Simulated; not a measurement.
InP:
```yaml
crystal:
  lattice:
    - [4.15257, 0.00000, 0.00000]
    - [-2.07628, 3.59623, 0.00000]
    - [0.00000, 0.00000, 13.59703]
  atoms:
    - { symbol: In, position: [0.66667, 0.33333, 0.00000] }
    - { symbol: P, position: [0.66667, 0.33333, 0.18771] }
    - { symbol: In, position: [0.00000, 0.00000, 0.25012] }
    - { symbol: P, position: [0.00000, 0.00000, 0.43717] }
    - { symbol: In, position: [0.33333, 0.66667, 0.50000] }
    - { symbol: P, position: [0.33333, 0.66667, 0.68771] }
    - { symbol: In, position: [0.00000, 0.00000, 0.75012] }
    - { symbol: P, position: [0.00000, 0.00000, 0.93717] }
```

Relaxed with PBEsol. Special points in fractions of this cell's reciprocal vectors: Γ (0.000, 0.000, 0.000); M (0.500, 0.000, 0.000); K (0.333, 0.333, 0.000); A (0.000, 0.000, 0.500); L (0.500, 0.000, 0.500); H (0.333, 0.333, 0.500).

List the band energies nearest the valence-band maximum at these points for the unnamed program at the PBEsol with spin–orbit coupling level (PAW).

In eV from the valence-band maximum; about four levels below and three above (degenerate sets whole), none deeper than 8.9 eV; points with the same levels are listed once.

| k | below | above |
|---|---|---|
| Γ | -0.03 -0.03 0.00 0.00 | 0.57 0.57 1.22 1.22 |
| M | -1.31 -1.31 -1.02 -1.02 | 1.40 1.40 1.50 1.50 |
| K | -2.00 -2.00 -1.94 -1.48 -1.48 | 2.46 2.46 3.05 3.05 |
| A | -0.18 -0.18 -0.18 -0.18 | 1.33 1.33 1.33 1.33 |
| L | -1.28 -1.28 -1.28 -1.28 | 1.79 1.79 1.79 1.79 |
| H | -1.82 -1.82 -1.80 -1.80 | 2.43 2.43 2.45 2.45 |

Space group P6_3mc. The start of the workflow was typed in or built on a structure type; the Crystallography Open Database copy checked does not list it. It is not the phase usual at ambient conditions (space group No. 216). The PBEsol relaxation kept the symmetry of its start; whether a distortion lowers the energy is not shown.

Potentials: the earlier of the program's two PAW sets. The files were generated under PBE; for other functionals the program regenerates the frozen cores, and for LDA and PBEsol the local potential too.
